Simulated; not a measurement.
Input:

GeS:
```
GeS
1.0
    8.33496     0.00000     0.00000
    0.00000     3.58876     0.00000
    0.00000     0.00000     5.85307
Ge S
4 4
Direct
  0.51646   0.25000   0.75516
  0.01646   0.25000   0.74484
  0.48354   0.75000   0.24484
  0.98354   0.75000   0.25516
  0.83109   0.25000   0.08116
  0.33109   0.25000   0.41884
  0.16891   0.75000   0.91884
  0.66891   0.75000   0.58116
```

This is the r²SCAN-relaxed structure. Cartesian axes are those of the cell as given.

Q: All from DFT-r²SCAN with PAW potentials, unless another level is named. Predict the formation energy from the elements (no fitted shifts).

A: -0.22 eV/atom.

Q: Predict the electron effective mass with spin–orbit coupling.

A: 0.15, 0.19, 0.72 mₑ (principal values).

Q: Next, the hole effective mass with spin–orbit coupling?

A: 0.37, 1.5, 6.3 mₑ (principal values).

Q: Give the smallest direct gap on the standard path.

A: 1.42 eV.

Q: What about the conduction-band minimum?

A: on the Γ–Z line, 72 % of the way from Γ (k = 0.000, 0.000, 0.362 in fractions of the reciprocal vectors) (2 equivalent valleys).

Q: Next, the Z2 indices of the occupied bands with spin–orbit coupling?

A: 0;(000).

Space group Pnma. The cell was relaxed with r²SCAN under the symmetry of its start. The volume moved by 57 % from the start of the relaxation. The references are the lowest solids computed at this level, not always the standard phases. Spin–orbit coupling is left out wherever it is not named.

Potentials: the later of the program's two PAW sets.
